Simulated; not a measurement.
TiPbO$_{3}$ (cubic perovskite)

```
CELL_PARAMETERS angstrom
      3.91951     0.00000     0.00000
      0.00000     3.91951     0.00000
      0.00000     0.00000     3.91951
ATOMIC_POSITIONS crystal
  Pb 0.00000 0.00000 0.00000
  Ti 0.50000 0.50000 0.50000
  O  0.00000 0.50000 0.50000
  O  0.50000 0.50000 0.00000
  O  0.50000 0.00000 0.50000
```

The slice is a {110} plane (indices of the conventional cell) through the point (0.500, 0.000, 0.500) (fractional), spanned by u = [100] and v = [011] in vectors of this cell: u (3.92 Å) and v (5.54 Å, at 90° to u). It covers one period; positions are fractions (u, v).

These are PBEsol (plane waves to 420 eV, PAW, scalar-relativistic) values and carry that method's errors. k mesh 9×9×9. Near the nuclei the fields are pseudised (PAW); where an atom keeps semicore shells as valence, they peak there. Spin-orbit coupling is left out, though Pb is heavy. The PAW data are the program's earlier set. This is a high-temperature form of TiPbO3. TiPbO3 is run without spin polarisation. TiPbO3 was relaxed with its symmetry unable to fall.

Question: Sketch the density of the lowest conduction band (whole band as if filled, smooth part) on this plane as a map.

Answer: 
```
v \ u   0.00   0.14   0.29   0.43   0.57   0.71   0.86
-----  -----  -----  -----  -----  -----  -----  -----
0.90   0.017  0.010  0.004  0.005  0.005  0.004  0.010
0.80   0.014  0.014  0.008  0.006  0.006  0.008  0.014
0.70   0.014  0.014  0.008  0.006  0.006  0.008  0.014
0.60   0.017  0.010  0.004  0.005  0.005  0.004  0.010
0.50   0.013  0.028  0.004  0.005  0.005  0.004  0.028
0.40   0.017  0.010  0.004  0.005  0.005  0.004  0.010
0.30   0.014  0.014  0.008  0.006  0.006  0.008  0.014
0.20   0.014  0.014  0.008  0.006  0.006  0.008  0.014
0.10   0.017  0.010  0.004  0.005  0.005  0.004  0.010
0.00   0.013  0.028  0.004  0.005  0.005  0.004  0.028
```

Values: density of the lowest conduction band (whole band as if filled, smooth part) in e/Å³.
